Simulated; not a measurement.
The computed numbers are results of PBE, scalar-relativistic (no spin polarisation) in a plane-wave PAW code at 600 eV, 10×10×10 k-mesh, Gaussian smearing of 0.05 eV; PAW files: the program's generated set soft_2.

The calculation on XGa3, where X is one element, gave:

```yaml
Space_group: I4/mmm (No. 139)
Conventional_cell: a = 5.374 Å, b = 5.374 Å, c = 7.580 Å, α = 90.00°, β = 90.00°, γ = 90.00°
Volume: 27.37 Å³/atom
Band_gap: zero (metallic)
Density_of_states_at_the_Fermi_level: 0.49 states/(eV·atom)
Bader_charges: X 1.03; Ga -0.29, -0.37 e
Formation_energy_from_the_elements_0_K_uncorrected: -0.05 eV/atom
Bulk_modulus_Birch–Murnaghan: 30 GPa
Pressure_derivative_B0′: 4.5
```

Sites: X on 2a, Ga on 2b, Ga on 4d.

**Question.** Which element is X?
A. Fr
B. Ac
C. Ra
D. Th

**Answer.** C. X is Ra, so the compound is RaGa3.

The start was a prototype's sites filled with these elements, not a measured cell.

Spin–orbit coupling, which matters for such heavy elements, is left out.

Wall time of the runs with 4 atoms in the input, where recorded: PBE fixed-volume relaxation (7 runs), 1.9 to 2.2 min each; PBE single point, 3.9 min. They ran on 2 threads (processor not recorded). Each time covers all that its run computed. The program was a development build.
